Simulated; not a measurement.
# BaPtSb-type ThPdGe

Level of theory: DFT, PBEsol, scalar-relativistic, no spin polarisation; plane waves to 420 eV with PAW datasets, 8×8×8 k-mesh, Gaussian smearing of 0.05 eV; PAW files: the program's generated set soft_2.

```
Th Pd Ge
1.0
     4.41452    0.00000    0.00000
    -2.20726    3.82308    0.00000
     0.00000    0.00000    3.69915
Th Pd Ge
1 1 1
Direct
  0.00000 0.00000 0.00000
  0.66667 0.33333 0.50000
  0.33333 0.66667 0.50000
```

This is a trial structure made by placing the elements on a prototype's sites, so it needn't be the stable form.

The cell above was scaled in volume, and shape and atoms were relaxed at each volume within its symmetry. Energies are counted from the cell above.

```tsv
V (Å³/atom)	ΔE (meV/atom)	P from the stress (GPa)
19.978	13.12	5.08
20.394	3.34	2.49
20.810	0.00	0.05
21.226	2.71	-2.17
21.643	10.93	-4.18
```

Task: Do the energies and the pressures agree? Compare −ΔE/ΔV between neighbouring points (1 meV/Å³ = 0.1602 GPa) with the mean of their pressures.

Result: 
```tsv
interval (Å³/atom)	−ΔE/ΔV (GPa)	mean P (GPa)
19.98 to 20.39	3.8	3.8
20.39 to 20.81	1.3	1.3
20.81 to 21.23	-1.0	-1.1
21.23 to 21.64	-3.2	-3.2
```
They differ by 0.02 GPa at most.

Task: What do the two routes give for V0, B0 and B0′?

Result: A third-order Birch–Murnaghan fit of the energies: V0 = 20.83 Å³/atom, B0 = 115 GPa, B0′ = 2.9. A polynomial of P in ln V, with B = −dP/d ln V at P = 0: V0 = 20.82 Å³/atom, B0 = 117 GPa, B0′ = 3.3. B0′ isn't converged to its last digit.

B0·V0 = 115.1 GPa × 20.83 Å³ = 14.96 eV/atom sets the scale: near the minimum ΔE ≈ ½ B0 V0 x², with x = V/V0 − 1, and a pressure of 1.2 GPa squeezes the volume by about 1 %. At the ends of the curve: x = −4.1 % predicts 12.4 meV/atom and the run gives 13.1; x = +3.9 % predicts 11.5 meV/atom and the run gives 10.9. Compression costs more and expansion less than the parabola says, since the crystal stiffens as it shrinks; B0′ measures that.

For elements this heavy, spin–orbit coupling would shift levels and gaps; it isn't included here. The run is a metal.

Wall times with 3 atoms in the input, where recorded: PBEsol single point, 18 s; PBEsol fixed-volume relaxation (4 runs), 16 to 20 s each. They ran on 4 threads (processor not recorded). This isn't a like-for-like benchmark. The program was a development build.
